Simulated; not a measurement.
With plane-wave PAW r²SCAN, ZrS in the tetragonal phase (P4/nmm; Zr on 2c, S on 2c) relaxes to a = 3.601 Å, c = 5.555 Å. Against the elements it lies at -1.67 eV/atom, with no fitted shifts.

Electronic character: metallic (no gap).

The first step of the workflow began from a Materials Project structure, measured or hypothetical; the Crystallography Open Database files this formula in space group No. 129, but the cells were not matched. Whether it is the stable phase at ambient conditions was not checked. The cell was relaxed with r²SCAN under the symmetry of its start; its stability against distortions is not shown here. No spin polarisation was allowed. The references are the lowest solids computed at this level, not always the standard phases. Scalar-relativistic: spin–orbit coupling is off unless named, which matters more the heavier the elements.

Potentials: the later of the program's two PAW sets.
